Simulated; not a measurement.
BeTe (zinc blende, F-43m), a = b = c = 5.664 Å, α = β = γ = 90.00°; the cell used has 2 atoms.

Relaxed with PBE.

Problem. Decompose the optical modes at the zone centre into irreducible representations, and say which are infrared and Raman allowed.

Solution. Point group -43m: Γ_opt = T2. Infrared: T2. Raman: T2.

Problem. Assign frequencies (DFPT, plane-wave PAW PBE; without the LO–TO term).

Solution. T2 454 cm⁻¹.

The PBE relaxation kept the symmetry of its start; of distortions, only those at the zone centre were tested. Scalar-relativistic: spin–orbit coupling is off unless named, which matters more the heavier the elements.

Potentials: the later of the program's two PAW sets.
